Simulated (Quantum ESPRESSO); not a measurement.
pw.x input (Quantum ESPRESSO 7.5; LDA, PseudoDojo standard norm-conserving files, scalar-relativistic):

```
&CONTROL
  calculation = 'scf'
  pseudo_dir = './pseudo'
  outdir = './out'
  tprnfor = .true.
  tstress = .true.
/
&SYSTEM
  ibrav = 0
  nat = 5
  ntyp = 2
  ecutwfc = 84.0
  ecutrho = 336.0
  occupations = 'smearing'
  smearing = 'fd'
  degauss = 0.002
  nbnd = 25
/
&ELECTRONS
  conv_thr = 5e-10
/
ATOMIC_SPECIES
F 18.9984 F.upf
Sn 118.7100 Sn.upf
CELL_PARAMETERS angstrom
 -2.039155000000   2.039155000000   3.884655000000
  2.039155000000  -2.039155000000   3.884655000000
  2.039155000000   2.039155000000  -3.884655000000
ATOMIC_POSITIONS crystal
F   0.755610000000   0.755610000000   0.000000000000
F   0.244390000000   0.244390000000  -0.000000000000
F   0.500000000000   0.000000000000   0.500000000000
F   0.000000000000   0.500000000000   0.500000000000
Sn   0.000000000000   0.000000000000   0.000000000000
K_POINTS automatic
10 10 10 0 0 0
```

End of the output:

```
     total energy              =    -353.94401199 Ry
     estimated scf accuracy    <       0.00000030 Ry
     total energy              =    -353.94401204 Ry
     estimated scf accuracy    <       0.00000001 Ry
     total energy              =    -353.94401204 Ry
     estimated scf accuracy    <          2.0E-09 Ry
[...]
     the Fermi energy is     4.6220 ev
!    total energy              =    -353.94401204 Ry
     estimated scf accuracy    <          1.6E-11 Ry
     smearing contrib. (-TS)   =      -0.00000000 Ry
     internal energy E=F+TS    =    -353.94401204 Ry
     The total energy is F=E-TS. E is the sum of the following terms:
     one-electron contribution =    -148.08726510 Ry
     hartree contribution      =     100.17895337 Ry
     xc contribution           =     -86.69657062 Ry
     ewald contribution        =    -219.33912969 Ry
     convergence has been achieved in  10 iterations
     Forces acting on atoms (cartesian axes, Ry/au):
     atom    1 type  1   force =     0.00000000    0.00000000    0.01353926
     atom    2 type  1   force =    -0.00000000   -0.00000000   -0.01353926
     atom    3 type  1   force =    -0.00000000   -0.00000000    0.00000000
     atom    4 type  1   force =     0.00000000    0.00000000    0.00000000
     atom    5 type  2   force =     0.00000000    0.00000000    0.00000000
     Total force =     0.019147     Total SCF correction =     0.000004
     Computing stress (Cartesian axis) and pressure
          total   stress  (Ry/bohr**3)                   (kbar)     P=      -34.22
  -0.00019144   0.00000000   0.00000000          -28.16        0.00        0.00
   0.00000000  -0.00019144   0.00000000            0.00      -28.16        0.00
   0.00000000   0.00000000  -0.00031507            0.00        0.00      -46.35
```
In a gapped system the printed Fermi energy is only some level inside the gap.

Spin-orbit coupling is not included.

Geometry of the Materials Project entry, not relaxed at this level.
